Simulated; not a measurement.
**TaH: competing structures**

These are results of DFT PBE, scalar-relativistic, plane waves, PAW, not measurements. All cells share a 420 eV cutoff and Γ-centred k meshes spaced at most about 0.3 Å⁻¹ (about 0.25 or finer for metals, 2π included). No spin polarisation.

Formation energies are uncorrected and refer to the elements' standard structures at the same level (H₂ as a molecule).

These are static total energies at zero pressure. The comparison covers the computed candidates alone. Spin–orbit coupling, which can matter for Ta, is left out. With hydrogen, zero-point motion can shift formation energies by some tens of meV/atom.

Invented guesses were relaxed alike, and ends that match in structure were merged. ΔE counts from the first row. Coordination counts H atoms around Ta (those within 1.25 times the shortest such distance or 1.15 times the sum of covalent radii). The ends were matched against large subsets of the Crystallography Open Database and the Materials Project, so a missing match doesn't prove that a structure is unreported.

| # | reached from | type and space group | atoms | Å³/atom | coordination | ΔE (meV/atom) | gap on mesh (eV) | in databases |
| --- | --- | --- | --- | --- | --- | --- | --- | --- |
| 1 | litharge type (P4/nmm) | litharge, P4/nmm (No. 129) | 4 | 10.4 | Ta 4 | 0 | 0.00 | no match |
| 2 | caesium chloride type (Pm-3m) | caesium chloride, Pm-3m (No. 221) | 2 | 10.7 | Ta 8 | 773 | 0.00 | no match |
| 3 | random cell | P6/mmm (No. 191) | 2 | 13.1 | Ta 2 | 859 | 0.00 | no match |

The lowest: Space group P4/nmm (No. 129), tetragonal, a = 3.388 Å, c = 3.619 Å. Ta has 4 H at 1.95 Å and 8 Ta at 2.94–3.07 Å; H has 4 Ta at 1.95 Å and 4 H at 2.40 Å. Its energy over the elements is −0.15 eV/atom. It lies below the elements, which doesn't yet make it stable against other compounds or structures. An observed structure of this formula, if there is one, may be missing.

```
Ta H
1.0
     3.38786    0.00000    0.00000
     0.00000    3.38786    0.00000
     0.00000    0.00000    3.61866
Ta H
2 2
Cartesian
  0.0000 1.6939 0.9568
  1.6939 0.0000 2.6619
  0.0000 0.0000 0.0000
  1.6939 1.6939 0.0000
```

The second: Space group Pm-3m (No. 221), cubic, a = 2.780 Å. Ta is surrounded by 8 H at 2.41 Å and 6 Ta at 2.78 Å; around H lie 8 Ta at 2.41 Å and 6 H at 2.78 Å. Counting H atoms around Ta, the first has Ta 4 and the second has Ta 8. Cells relaxed within their symmetry can be saddle points.

```xyz
2
Lattice="2.7802 0.0000 0.0000 0.0000 2.7802 0.0000 0.0000 0.0000 2.7802" Properties=species:S:1:pos:R:3 pbc="T T T"
Ta    0.0000    0.0000    0.0000
H     1.3901    1.3901    1.3901
```

Some types were kept out of the candidates beforehand, so the set may lack a known form.
